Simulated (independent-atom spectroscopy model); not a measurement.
## X-ray reflectivity of Ni / V / Ti / Si / InP

Calculated: specular X-ray reflectivity by Parratt recursion with Névot-Croce roughness and Henke factors; no beam divergence or background; θ is the grazing angle of incidence, not 2θ. Photon energy 8047.8 eV; layers from the top.

| layer | density (g/cm³) | thickness (nm) | roughness of its top (nm) |
| --- | --- | --- | --- |
| Ni | 8.02 | 6.67 | 0.4 |
| V | 5.36 | 16.1 | 0.76 |
| Ti | 4.24 | 32.9 | 0.49 |
| Si | 2.07 | 42.9 | 0.82 |
| InP | 4.81 | substrate | 0.18 |

```csv
θ (°),log₁₀ R
0.06,0.00
0.07,0.00
0.08,0.00
0.09,-0.01
0.1,-0.01
0.11,-0.01
0.12,-0.01
0.13,-0.01
0.14,-0.01
0.15,-0.01
0.16,-0.01
0.17,-0.01
0.18,-0.01
0.19,-0.01
0.2,-0.01
0.21,-0.02
0.22,-0.02
0.23,-0.02
0.24,-0.02
0.25,-0.02
0.26,-0.03
0.27,-0.03
0.28,-0.04
0.29,-0.04
0.3,-0.06
0.31,-0.08
0.32,-0.10
0.33,-0.14
0.34,-0.22
0.35,-0.25
0.36,-0.33
0.37,-0.43
0.38,-0.48
0.39,-0.58
0.4,-0.62
0.41,-0.55
0.42,-0.58
0.43,-0.73
0.44,-0.78
0.45,-0.76
0.46,-0.84
0.47,-0.93
0.48,-0.93
0.49,-1.00
0.5,-1.25
0.51,-1.40
0.52,-1.25
0.53,-1.24
0.54,-1.41
0.55,-1.50
```

The reflectivity stays below one half from 0.36° on. Away from its ends the grid shows 3 minima deeper than 0.02 in log₁₀ R, and log₁₀ R is -1.5 at 0.55°.
